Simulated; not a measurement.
## NMR crystallography of Bi₂S₃: given against relaxed positions

Start: an entry of the Crystallography Open Database (COD) (listed for 1.0 GPa), atoms as given.

```xyz
20
Lattice="11.1360 0.0000 0.0000 0.0000 3.9574 0.0000 0.0000 0.0000 11.0350" Properties=species:S:1:pos:R:3 pbc="T T T"
Bi    0.1370    0.9893    7.4442
Bi    5.4310    2.9680    1.9267
Bi    5.7050    0.9893    9.1083
Bi   10.9990    2.9680    3.5908
Bi    3.7651    0.9893    5.1401
Bi    1.8029    2.9680   10.6576
Bi    9.3331    0.9893    0.3774
Bi    7.3709    2.9680    5.8949
S     0.5601    0.9893    1.3970
S     5.0079    2.9680    6.9145
S     6.1281    0.9893    4.1205
S    10.5759    2.9680    9.6380
S     4.1671    0.9893    0.6654
S     1.4009    2.9680    6.1829
S     9.7351    0.9893    4.8521
S     6.9689    2.9680   10.3696
S     2.4176    0.9893    8.8964
S     3.1504    2.9680    3.3789
S     7.9856    0.9893    7.6561
S     8.7184    2.9680    2.1386
```

Atoms are numbered from 1 in the order listed; like atoms form one site, named after its first atom.

The numbers come from a DFT calculation (PBE, plane waves and PAW, scalar-relativistic, 420 eV cutoff, Γ-centred 3×7×3 k-points, Fermi–Dirac smearing 0.02 eV).

The largest force at the start is 0.43 eV/Å. Relaxing the ions at fixed cell moves them by 0.062 Å at most (atom 2, Bi) and 0.048 Å rms. End positions:

```
CELL_PARAMETERS angstrom
11.13600 0.00000 0.00000
0.00000 3.95740 0.00000
0.00000 0.00000 11.03500
ATOMIC_POSITIONS crystal
Bi 0.00674 0.25000 0.67531
Bi 0.49326 0.75000 0.17531
Bi 0.50674 0.25000 0.82469
Bi 0.99326 0.75000 0.32469
Bi 0.33381 0.25000 0.46857
Bi 0.16619 0.75000 0.96857
Bi 0.83381 0.25000 0.03143
Bi 0.66619 0.75000 0.53143
S 0.05027 0.25000 0.12972
S 0.44973 0.75000 0.62972
S 0.55027 0.25000 0.37028
S 0.94973 0.75000 0.87028
S 0.37711 0.25000 0.05664
S 0.12289 0.75000 0.55664
S 0.87711 0.25000 0.44336
S 0.62289 0.75000 0.94336
S 0.21849 0.25000 0.80486
S 0.28151 0.75000 0.30486
S 0.71849 0.25000 0.69514
S 0.78151 0.75000 0.19514
```

```json
{"site": "Bi1", "atom": "1", "moved (Å)": "0.062", "first shell before": "7 S at 2.67–3.29 Å", "first shell after": "7 S at 2.70–3.22 Å", "V_zz before (10²¹ V/m²)": "8.78", "η before": "0.89"}
{"site": "Bi5", "atom": "5", "moved (Å)": "0.057", "first shell before": "7 S at 2.57–3.25 Å", "first shell after": "7 S at 2.64–3.22 Å", "V_zz before (10²¹ V/m²)": "-23.6", "η before": "0.05"}
{"site": "S9", "atom": "9", "moved (Å)": "0.034", "first shell before": "5 Bi at 2.57–3.04 Å", "first shell after": "5 Bi at 2.64–2.99 Å", "V_zz before (10²¹ V/m²)": "4.34", "η before": "0.85"}
{"site": "S13", "atom": "13", "moved (Å)": "0.052", "first shell before": "5 Bi at 2.67–3.25 Å", "first shell after": "5 Bi at 2.70–3.22 Å", "V_zz before (10²¹ V/m²)": "-8.78", "η before": "0.21"}
{"site": "S17", "atom": "17", "moved (Å)": "0.021", "first shell before": "3 Bi at 2.70–2.72 Å; also 1 Bi at 3.29 Å", "first shell after": "4 Bi at 2.74–3.22 Å", "V_zz before (10²¹ V/m²)": "-2.35", "η before": "0.15"}
```

(1) How do the gradients change?

## Answers

(1) 

```tsv
site	atom	V_zz after	η after	change of V_zz
Bi1	1	4.26	0.75	-4.52
Bi5	5	-16.23	0.10	+7.37
S9	9	-3.55	0.88	–
S13	13	-7.79	0.05	+0.99
S17	17	-1.95	0.08	+0.40
```

The largest change of V_zz along a kept axis is on Bi5, from -23.6 to -16.23. In per cent, |V_zz| changes by -51 to -31 on Bi, -17 to -11 on S (all sites that start above 0.5, bar those whose gradient vanishes or changes sign or whose main axis turns by over 40°). Where |V_zz| stays above 0.1 and the axes keep their order, η moves most on S13, from 0.21 to 0.05. On S9 the largest principal value lies along another axis in the second run, so the two V_zz can't be compared directly.

Spin–orbit coupling is left out, which by the program's warning shifts gradients at and beside heavy atoms such as Bi by some per cent, and by up to a factor of two.

Cost: of two timed runs behind this (inputs of 20 atoms), the shorter needed 54 s of wall time and the longer 3.8 min, on 2 threads of Arm Neoverse V1. Launch command: `dft run input.yaml --threads 2 --pin off --max-ram 5120MiB --backend cpu --events-out ev --progress --plain --runs-dir out`. The hosts were shared, and the program was a development build.
